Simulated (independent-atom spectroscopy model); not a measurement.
Calculated core-loss signals from Born partial cross sections, each subshell integrated from its own tabulated edge; fine structure, white lines and giant resonances are missing. Listed are K, p, d and f edges from 35 to 3200 eV; where a pair is split by more than 0.35 of the window only the lower edge is given, and overlap of windows is ignored. Conditions: 80 keV beam, collection semi-angle 50 mrad, window 100 eV.

Question: Every element of the compound shows at least one peak. Which elements are present, and in what ratio?

```
edge (eV)  relative intensity
       66               100.0
      346                13.4
      853                 6.0
```

In this model the signal per atom, relative to the largest, is 1.00 for the peak at 66, 0.403 for the peak at 346.

Answer: CaNi₃. Assignments: 66 Ni M2,3, 346 Ca L2,3, 853 Ni L2,3. Intensity over signal per atom gives Ni 100.0/1.00 ≈ 100, Ca 13.4/0.403 ≈ 33, in the ratio 3 : 1.
